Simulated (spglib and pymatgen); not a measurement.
Simulated powder pattern, Co Kα, λ = 1.79026 Å (kinematic, ideal powder, no thermal factors, no anomalous dispersion; the 14 strongest lines at most, above 1 %, up to 2θ = 90°):

```
2θ (°)  I/Imax (%)
------  ----------
35.51          100
41.23           84
59.73           51
71.45           30
75.16           17
89.54          8.4
```

Problem. Which structure gives this pattern?
A. LiCl, Fm-3m (No. 225), a = b = c = 5.0842 Å, α = β = γ = 90.00°
B. Li2Se, Fm-3m (No. 225), a = b = c = 5.9521 Å, α = β = γ = 90.00°
C. LiC, Immm (No. 71), a = 3.5915 Å, b = 4.8020 Å, c = 5.3308 Å, α = β = γ = 90.00°
D. TlCl, Pm-3m (No. 221), a = b = c = 3.8375 Å, α = β = γ = 90.00°

Solution. A, LiCl, Fm-3m (No. 225), a = b = c = 5.0842 Å, α = β = γ = 90.00°

Other candidates: LiC, DFT-relaxed, Materials Project mp-1378; TlCl, DFT-relaxed, Materials Project mp-23167; Li2Se, DFT-relaxed, Materials Project mp-2286.

Structure: Materials Project mp-22905, relaxed with DFT. Analysis: spglib and pymatgen, 0.01 Å.
